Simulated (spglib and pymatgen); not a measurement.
Space group C2/c (No. 15); a = 5.3493 Å, b = 9.0287 Å, c = 5.3850 Å, α = γ = 90.00°, β = 111.78°

```tsv
atom	site	symmetry	x	y	z
Li	4e	2	0.0000	0.2597	0.2500
Li	4e	2	0.0000	0.5758	0.2500
Zr	4e	2	0.0000	0.0913	0.7500
O	4c	-1	0.2500	0.2500	0.0000
O	8f	1	0.2321	0.0759	0.5117
```

### Question
Expand the sites to the full conventional cell.

### Answer
24 atoms, in fractional coordinates:

```
atom       x       y       z
----  ------  ------  ------
Li    0.0000  0.2597  0.2500
Li    0.0000  0.7403  0.7500
Li    0.5000  0.2403  0.7500
Li    0.5000  0.7597  0.2500
Li    0.0000  0.4242  0.7500
Li    0.0000  0.5758  0.2500
Li    0.5000  0.0758  0.2500
Li    0.5000  0.9242  0.7500
Zr    0.0000  0.0913  0.7500
Zr    0.0000  0.9087  0.2500
Zr    0.5000  0.4087  0.2500
Zr    0.5000  0.5913  0.7500
O     0.2500  0.2500  0.0000
O     0.2500  0.7500  0.5000
O     0.7500  0.2500  0.5000
O     0.7500  0.7500  0.0000
O     0.2321  0.0759  0.5117
O     0.2321  0.9241  0.0117
O     0.2679  0.4241  0.4883
O     0.2679  0.5759  0.9883
O     0.7321  0.4241  0.0117
O     0.7321  0.5759  0.5117
O     0.7679  0.0759  0.9883
O     0.7679  0.9241  0.4883
```

The structure is the DFT-relaxed one (GGA, GGA+U or r2SCAN) of Materials Project entry mp-4156. (spglib and pymatgen; tolerance 0.01 Å.)
